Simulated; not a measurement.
**Is this SnTe3 stable against decomposition?**

Level of theory: DFT PBE, scalar-relativistic, plane waves, PAW. All cells share a 420 eV cutoff and Γ-centred k meshes spaced at most about 0.3 Å⁻¹ (about 0.25 or finer for metals, 2π included). No spin polarisation.

Energies over the elements count from the elements' standard structures at the same level, with no fitted energy shifts. The references include grey tin.

Temperature and zero-point effects are left out. These runs have no spin–orbit coupling, which can matter for Te. The reference form of Te is held partly by dispersion forces, which this level lacks.

The competitors are the elements and 3 reference phases of this chemical system (from databases or known types: Sn3Te, SnTe, SnTe3), relaxed at the same level; other known phases may be missing.

The candidate was reached from: SiMo3 type (Pm-3n).

```cif
data_structure
_symmetry_space_group_name_H-M 'Pm-3n'
_symmetry_Int_Tables_number 223
_cell_length_a 6.1967
_cell_length_b 6.1967
_cell_length_c 6.1967
_cell_angle_alpha 90.000
_cell_angle_beta 90.000
_cell_angle_gamma 90.000
_cell_volume 237.94
loop_
_atom_site_label
_atom_site_type_symbol
_atom_site_symmetry_multiplicity
_atom_site_Wyckoff_symbol
_atom_site_fract_x
_atom_site_fract_y
_atom_site_fract_z
_atom_site_occupancy
Sn1 Sn 2 a 0.00000 0.00000 0.00000 1
Te1 Te 6 c 0.25000 0.00000 0.50000 1
```

The lowest competing mixture at this composition:

```json
{"phase": "Te", "space group": "-", "source": "element", "share of atoms": "0.5000", "ΔE_f (eV/atom)": "0.000"}
{"phase": "SnTe", "space group": "Fm-3m (No. 225)", "source": "Materials Project", "share of atoms": "0.5000", "ΔE_f (eV/atom)": "-0.288"}
```

Q: What are the hull's energy here, the candidate's formation energy and its margin?

A: The hull lies at -0.144 eV/atom, the weighted sum of the last column. The candidate has 0.218 eV/atom, which is 0.36 eV/atom above it. The candidate matches no cell in the subsets of the Crystallography Open Database and the Materials Project at hand. The margin is far too high for a likely synthesis. It has the A15 type.
